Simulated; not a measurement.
Computed with DFT PBE, scalar-relativistic, plane waves, PAW. Cutoff 420 eV, Γ-centred meshes of about 0.25 Å⁻¹ or finer for metals and 0.3 Å⁻¹ for insulators (2π included), Gaussian smearing. Collinear spin where magnetic atoms keep a moment.

A search for Sr3RuO relaxed 25 candidates briefly (structure types from databases with the species swapped, cells proposed by chemical analogy and random cells on Wyckoff sites, of up to 10 atoms) and refined the best few, then tested the leader with random kicks and phonons.

The zero of energy is the elements' standard structures at the same level (O₂ as a molecule); no fitted shifts are applied.

Task: Which structure came out lowest?

Result: Space group P4/nmm (No. 129), tetragonal, a = 3.706 Å, c = 18.680 Å. Sr on its first site is surrounded by 1 O at 2.85 Å, 4 Ru at 3.07 Å, 1 Sr at 3.38 Å and 8 Sr at 3.71–3.85 Å; around Sr on its second site lie 5 O at 2.50–2.62 Å and 12 Sr at 3.64–3.85 Å; Sr on its third site has 4 Ru at 3.17 Å, 1 Sr at 3.38 Å and 4 Sr at 3.71 Å; Ru has 8 Sr at 3.07–3.17 Å and 4 Ru at 3.71 Å; O has 5 Sr at 2.50–2.62 Å and 1 Sr at 2.85 Å. It came from a cell proposed by chemical analogy (P4/nmm). The next of the refined candidates lies 41 meV/atom higher. Its energy over the elements is −0.78 eV/atom, and it has no gap on the mesh, with no moments. Its phonons show no mode under −5 cm⁻¹ on the q points computed, but dip to 23i cm⁻¹ between them, so its stability is open. With its atoms moved at random it came back.

```
Sr Ru O
1.0
     3.70555    0.00000    0.00000
     0.00000    3.70555    0.00000
     0.00000    0.00000   18.67963
Sr Ru O
6 2 2
Direct
  0.00000 0.50000 0.78106
  0.50000 0.00000 0.93229
  0.50000 0.00000 0.21894
  0.00000 0.50000 0.06771
  0.50000 0.00000 0.39991
  0.00000 0.50000 0.60009
  0.00000 0.50000 0.30460
  0.50000 0.00000 0.69540
  0.00000 0.50000 0.93369
  0.50000 0.00000 0.06631
```

It is the lowest that this search found, not a proven ground state; larger cells weren't tried, and a mixture of other phases may lie lower. The cell is a metal run without spin; a magnetic state may lie lower. The runs of the search kept here took about 230 CPU minutes on AMD EPYC 7R43 64-Core Processor (Zen 3), a shared host. Some types were kept out of the candidates beforehand, so the set may lack a known form.
